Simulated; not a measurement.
# CmSe₂ in the fluorite structure

Computed with an electronic-structure code (plane waves, PAW, 420 eV cutoff): PBE with spin–orbit coupling, two-component spinors, 8×8×8 k-mesh, Gaussian smearing of 0.05 eV; PAW files: the program's generated set soft_2.

```xyz
3
Lattice="0.0000 3.4400 3.4400 3.4400 0.0000 3.4400 3.4400 3.4400 0.0000" Properties=species:S:1:pos:R:3 pbc="T T T"
Cm    0.0000    0.0000    0.0000
Se    1.7200    1.7200    1.7200
Se    5.1601    5.1601    5.1601
```

The start was a prototype's sites filled with these elements. The Crystallography Open Database lists the compound in space group P4/nmm, so this is a trial structure.

Magnetic state: ferromagnetic, site spin moments Cm 5.65; Se -0.18 μB, along [001] (Cartesian), which lowers the symmetry.

The cell has space group Fm-3m (read at 0.01 Å). In it the stress is 0.06, 0.06, -0.12, 0.00, 0.00, 0.00 GPa, so the shape isn't fully relaxed, and the largest force component 0.000 eV/Å. Each change below starts from this cell, without further relaxation. Stress is in GPa, positive in compression, in the order xx, yy, zz, yz, xz, xy; energies are counted from the cell above and are free energies with the smearing's entropy, which match forces and stress in a metal.

Question: One atom was moved along a Cartesian axis, and these forces appeared. Which atom, and about how far?
```tsv
atom	Fx (eV/Å)	Fy	Fz
Cm1	0.000	0.000	-0.373
Se2	0.000	0.000	0.187
Se3	0.000	0.000	0.187
```

Answer: Atom 1 (Cm) is moved by 0.08 Å along z; the energy changes by 15.0 meV per cell.

Question: What stress follows from an engineering strain of 2 % in xy, atoms carried along?

Answer: 0.08, 0.08, -0.09, 0.00, 0.00, -0.49 GPa; the energy changes by 2.5 meV per cell.
| atom | Fx (eV/Å) | Fy | Fz |
| --- | --- | --- | --- |
| Cm1 | 0.000 | 0.000 | 0.000 |
| Se2 | 0.000 | 0.000 | -0.097 |
| Se3 | 0.000 | 0.000 | 0.097 |
The change of the stress over the strain gives a clamped-atom stiffness of about 25 GPa for this component.
In a harmonic crystal the energy would rise by V(½Cε² − σ₀ε), with σ₀ the stress of the unstrained cell, = 2.5 meV, which matches.

Without a U the 5f levels of Cm lie too near the Fermi level, so their share of the states there, and what hangs on it, is overstated. Site moments are of spin, integrated over Gaussian weights of 0.5 Å, which gives about a tenth less on f atoms than spheres do. No antiparallel order was tried.

The open shells may stand above their lowest state.

On the Cm 5f shell the spin moment is 6.26 μB and the orbital moment 0.22 μB, parallel to it, 6.48 μB net (projected on atomic orbitals, along the moments' axis).

Run times: 3 timed runs behind this (inputs of 3 atoms) needed 56 s to 2.6 min of wall time each, on 4 threads (processor not recorded). Launch command: `dft run input.yaml --threads 4 --pin off --max-ram 6144MiB --backend cpu --events-out ev --progress --plain --runs-dir out`. The program was a development build.
